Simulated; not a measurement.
The elements of this relaxed trial crystal are hidden behind letters.

```
lattice vectors (Å)
   3.2425   -3.2600    0.0000
   3.2425    3.2600    0.0000
   0.0000    0.0000    5.7487
fractional positions
X 0.5000 0.5000 0.5000
Z 0.0000 0.0000 0.7561
Z 0.0000 0.0000 0.2439
Z 0.5000 0.5000 0.0000
Q 0.6995 0.6995 0.7562
Q 0.6995 0.6995 0.2438
Q 0.3005 0.3005 0.7562
Q 0.3005 0.3005 0.2438
Q 0.2012 0.7988 0.0000
Q 0.1926 0.8074 0.5000
Q 0.7988 0.2012 0.0000
Q 0.8074 0.1926 0.5000
```

Theory: DFT PBE, scalar-relativistic, plane waves, PAW. Settings of the last relaxation (12-atom cell): 420 eV, 8×8×8 k points, Gaussian smearing of 0.10 eV, collinear spin.

| Item | Value |
| --- | --- |
| Space group | Cmmm (No. 65) |
| Conventional cell | a = 6.485 Å, b = 6.520 Å, c = 5.749 Å |
| Volume per atom | 10.13 Å³ |
| Density | 4.49 g/cm³ |
| Energy over the elements | −2.49 eV/atom |
| Gap on the 8×8×8 mesh of the 12-atom cell | 0 eV (a metal) |
| Net moment per atom | 0.25 μB |

Energies are uncorrected and count from the elements' standard states at the same level.

**Question.** X is a d-block element of period 4, Z is a d-block element of period 4 and Q is a p-block element of period 2. Which elements are they?

**Answer.** X = Ti, Z = V, Q = O, so the formula is TiV3O8. Density times volume gives a mean mass of 4.49 × 10.13/1.6605 = 27.4 u per atom, and this set has 27.4 u. Around Ti lie 6 O at 1.96–2.00 Å and 2 V at 2.87 Å; around V on a site of symmetry mm2 lie 6 O at 1.92–1.95 Å and 2 V at 2.80–2.94 Å; O on a site of symmetry m has 2 V at 1.91–1.95 Å and 1 Ti at 1.96 Å; 3 more sites not described. Other sets within the hints have nearly the same mass, so mass alone doesn't settle it; this one was computed.

In such compounds of Ti and V a zero gap at this level may well be an artefact, since no Hubbard U is applied. Another magnetic order may lie lower. Symmetry constrained the relaxation, so the result can be a saddle point.

Wall times with 12 atoms in the input, where recorded: PBE single point, 51 s; PBE cell relaxation (2 runs), 5.2 to 9.9 min each. They ran on one thread of Intel Xeon at 2.7 GHz. Launch command: `dft run input.yaml --threads 1 --pin off --max-ram 2560MiB --backend cpu --events-out ev --progress --plain --runs-dir out`. The times give a sense of scale, and aren't a controlled comparison. The hosts were shared, and the program was a development build.
